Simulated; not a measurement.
## BaSrSeS: what a change of scf.occupations.width, scf.occupations.method, scf.eigensolver.kind does

Level of theory: PBE, no spin polarisation, scalar-relativistic; plane waves to 420 eV (PAW set soft_2), k-mesh 6×6×6. These are the settings of the reference run.

Cell:

```
CELL_PARAMETERS angstrom
2.24613 1.29680 7.35661
-2.24613 1.29680 7.35661
0.00000 -2.59360 7.35661
ATOMIC_POSITIONS crystal
Ba 0.00295 0.00295 0.00295
S 0.75419 0.75419 0.75419
Se 0.24549 0.24549 0.24549
Sr 0.49738 0.49738 0.49738
```

The reference run of this cell is solved again as a single point with these keys changed:

| key | reference run | changed run |
| --- | --- | --- |
| scf.occupations.width | 0.02 | not typed |
| scf.occupations.method | gaussian | tetrahedron_uncorrected |
| scf.eigensolver.kind | not typed | davidson |

Question: Does this change matter?

Answer: 

| quantity | reference run | changed run |
| --- | --- | --- |
| energy, changed less reference (meV an atom) | 0 | 0.0 |
| pressure (GPa) | 0.0 | 0.0 |
| largest force (eV/Å) | 0.00 | 0.00 |
| gap on the mesh (eV) | 2.15 | 2.15 |

The results hardly move, so these settings together matter little here. It took 6 iterations from the trained starting density.

Caveats: a single point, atoms not relaxed again; semilocal functionals make gaps too small and can close them.

Timing: of two timed runs behind this (inputs of 4 atoms), the shorter took 2.5 s of wall time and the longer 8.2 s, on 8 threads of Arm Neoverse V2. Of these: PBE cell relaxation, 8.2 s. Launch command: `dft run input.yaml --threads 8 --pin off --max-ram 14336MiB --backend cpu --events-out ev --progress --plain --runs-dir out`. The hosts were shared, so the times are rough. The program was a development build.
